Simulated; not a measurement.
These are results of DFT PBE, scalar-relativistic, plane waves, PAW, not measurements. All cells share a 420 eV cutoff and Γ-centred k meshes spaced at most about 0.3 Å⁻¹ (about 0.25 or finer for metals, 2π included). Collinear spin in cells that started with moments and kept them past the coarse steps, no spin elsewhere.

Each of these unrelaxed guesses is relaxed in cell and atoms within its symmetry. A guess keeps its type if space group and coordination stay and the shape of the cell changes little (axis ratios within about 15 %, angles within 6°); the volume may change.

1. MnRu (collinear spin from parallel moments)

```
Mn Ru
1.0
     0.00000    2.46218    2.46218
     2.46218    0.00000    2.46218
     2.46218    2.46218    0.00000
Mn Ru
1 1
Direct
  0.00000 0.00000 0.00000
  0.25000 0.25000 0.25000
```

2. WBrF4 (collinear spin from parallel moments)

```
W Br F
1.0
     0.00000    3.63026    3.63026
     3.63026    0.00000    3.63026
     3.63026    3.63026    0.00000
W Br F
1 1 4
Cartesian
  0.0000 0.0000 0.0000
  1.8151 1.8151 1.8151
  4.5379 4.5379 4.5379
  2.7226 4.5379 2.7226
  4.5379 2.7226 2.7226
  2.7226 2.7226 4.5379
```

3. Te5P

```
Te P
1.0
     0.00000    4.55946    4.55946
     4.55946    0.00000    4.55946
     4.55946    4.55946    0.00000
Te P
5 1
Direct
  0.75000 0.75000 0.75000
  0.37589 0.37589 0.87233
  0.37589 0.87233 0.37589
  0.37589 0.37589 0.37589
  0.87233 0.37589 0.37589
  0.00000 0.00000 0.00000
```

4. TeO3

```
Te O
1.0
     2.35595    1.36021    3.35090
    -2.35595    1.36021    3.35090
     0.00000   -2.72041    3.35090
Te O
1 3
Direct
  0.50000 0.50000 0.50000
  0.34461 0.65539 0.00000
  0.00000 0.34461 0.65539
  0.65539 0.00000 0.34461
```

Question: Which guesses survive the relaxation?

Answer: Guesses 1, 2 and 3 keep their type. 

```
guess  kept  start group  end group  V start (Å³/atom)  V end  b/a and c/a, end over start  nearest neighbours start  nearest neighbours end
    1   yes        F-43m      F-43m               14.9   17.6                   1.00, 1.00                Mn 4, Ru 4              Mn 4, Ru 4
    2   yes        F-43m      F-43m               15.9   11.0                   1.00, 1.00          Br 16, F 6, W 16        Br 16, F 6, W 16
    3   yes        F-43m      F-43m               31.6   28.6                   1.00, 1.00             P 16, Te 6/16           P 16, Te 6/16
    4    no          R32      Pm-3m               16.1   14.2                            -                 O 2, Te 6               O 2, Te 6
```

Neighbours count within 15 % of an atom's shortest distance; end groups are read at 0.02 Å (0.05 Å in metals).

Spin–orbit coupling, which can matter for Te and W, is left out. In Te5P F-43m an odd number of electrons in the primitive cell allows no gap without spin; a larger cell or a magnetic state could open one. A magnetic state wasn't ruled out in cells without spin, among them Te5P F-43m. Another magnetic order may lie lower. Trial moments died out on the coarse mesh in MnRu F-43m; another magnetic start might hold. Cells relaxed within their symmetry can be saddle points.

In counts of neighbours, a slash parts the counts of unlike sites.

Wall-clock times, where recorded: PBE single point (2 atoms), 7.5 s; PBE cell relaxation (4 runs, 2 to 6 atoms), 24 s to 2.1 min each. They ran on one thread of various AMD EPYC and Arm Neoverse processors. Launch command: `dft run input.yaml --threads 1 --pin off --max-ram 2560MiB --backend cpu --events-out ev --progress --plain --runs-dir out`. This isn't a like-for-like benchmark. The hosts were shared, and the program was a development build.
